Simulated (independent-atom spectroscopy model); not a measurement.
**Electron backscattering and penetration of Gd₃In**

Material: Gd₃In, density 8.329 g/cm³ (from a DFT-relaxed cell). Monte Carlo simulation with 6000 electron tracks, free-atom Dirac elastic cross sections and the Joy-Luo stopping power; no straggling, secondaries or channelling.

Beam tilt 45° from the normal.

| beam (keV) | backscatter coefficient | mean exit energy / beam energy | depth holding 99 % of tracks (nm) | median deposition depth (nm) | radius holding 90 % of exits (nm) |
| --- | --- | --- | --- | --- | --- |
| 2 | 0.50 | 0.73 | 41 | 9.5 | 20 |
| 7 | 0.50 | 0.77 | 220 | 59 | 120 |
| 20 | 0.53 | 0.80 | 1100 | 300 | 590 |

Run: 0.97 s of CPU time on 1 thread of Intel(R) Xeon(R) Processor @ 2.60GHz (shared host), peak memory 0.87 GiB.
